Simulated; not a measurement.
## Hf₂Te: start and end of a relaxation

A trial structure of Hf₂Te was built thus: random cell by space group and Wyckoff sites (P4mm, No. 99). Its size is a rough estimate.

start.xyz

```xyz
3
Lattice="4.2562 0.0000 0.0000 0.0000 4.2562 0.0000 0.0000 0.0000 4.0621" Properties=species:S:1:pos:R:3 pbc="T T T"
Hf    2.1281    0.0000    1.9683
Hf    0.0000    2.1281    1.9683
Te    2.1281    2.1281    3.4746
```

Level of theory: DFT PBE, scalar-relativistic, plane waves, PAW. Cutoff 420 eV, Gaussian smearing, Γ-centred meshes. Cell and atoms relax first on a coarse mesh and then on a finer one. In between, the cell is made exact in the group found at 0.06 Å. In metals the finer mesh still leaves noise of several meV/atom or more. The steps can't lower the symmetry of their start. No spin polarisation.

end.xyz

```xyz
3
Lattice="4.4990 0.0000 0.0000 0.0000 4.4990 0.0000 0.0000 0.0000 3.7692" Properties=species:S:1:pos:R:3 pbc="T T T"
Hf    2.2495    0.0000    0.0000
Hf    0.0000    2.2495    0.0000
Te    2.2495    2.2495    1.8846
```

The symmetry goes from P4mm (No. 99) to P4/mmm (No. 123). The volume per atom grows by 3.7 %, from 24.5 to 25.4 Å³. The shortest distance goes from 2.61 Å (Hf–Te) to 2.93 Å (Hf–Te). The energy falls by about 0.62 eV/atom (the start's value is from the coarse mesh). The end is written in a standard setting, so origin, axes and order of atoms can differ from the start's.

```json
{
 "Volume per atom": "25.43 Å³",
 "Density": "10.55 g/cm³",
 "Energy over the elements": "+0.14 eV/atom",
 "Gap on the 12×12×12 mesh of the 3-atom cell": "0 eV (a metal)"
}
```

Formation energies are uncorrected and refer to the elements' standard structures at the same level. The separate elements lie lower, so it is unstable against them.

The last run used Gaussian smearing of 0.10 eV. Spin–orbit coupling, which can matter for Hf and Te, is left out. The reference form of Te is held partly by dispersion forces, which this level lacks. A structure relaxed within its symmetry needn't be a true minimum. In all, the 3 runs took 9.4 min on 1 thread of Arm Neoverse V1, with other jobs on the host. Another cell of Hf2Te relaxed alike, in P3m1, lies 192 meV/atom lower, so this cell isn't the stable form at this level.
